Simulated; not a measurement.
Given:

SiBCN:
```yaml
crystal:
  lattice:
    - [2.86167, 0.00000, 0.00000]
    - [-1.43084, 2.47828, 0.00000]
    - [0.00000, 0.00000, 4.63498]
  atoms:
    - { symbol: B, position: [0.33333, 0.66667, 0.49141] }
    - { symbol: Si, position: [0.66667, 0.33333, 0.00172] }
    - { symbol: C, position: [0.33333, 0.66667, 0.14590] }
    - { symbol: N, position: [0.66667, 0.33333, 0.61096] }
```

This is the PBEsol-relaxed structure. Tensor components refer to the Cartesian frame of this cell.

Task: All from PBEsol in a plane-wave PAW code, unless another level is named. Predict the bulk modulus (Birch–Murnaghan fit).

Result: 264 GPa.

Task: Give the vibrational entropy at 300 K.

Result: 7.7 J/(K·mol of atoms).

Task: Predict the elastic constants (relaxed ions, GPa).

Result: C11 = 524, C12 = 153, C13 = 77.5, C14 = 42.4, C33 = 731, C44 = 176.

Space group P3m1. The start of the workflow was typed in or built on a structure type; neither database checked (COD, Materials Project) lists it. Its standing as an ambient phase is unchecked. The cell was relaxed with PBEsol under the symmetry of its start; phonons on a q-mesh show no instability. The volume moved by -19 % from the start of the relaxation.

Potentials: the earlier of the program's two PAW sets. The files were generated under PBE; for other functionals the program regenerates the frozen cores, and for LDA and PBEsol the local potential too.
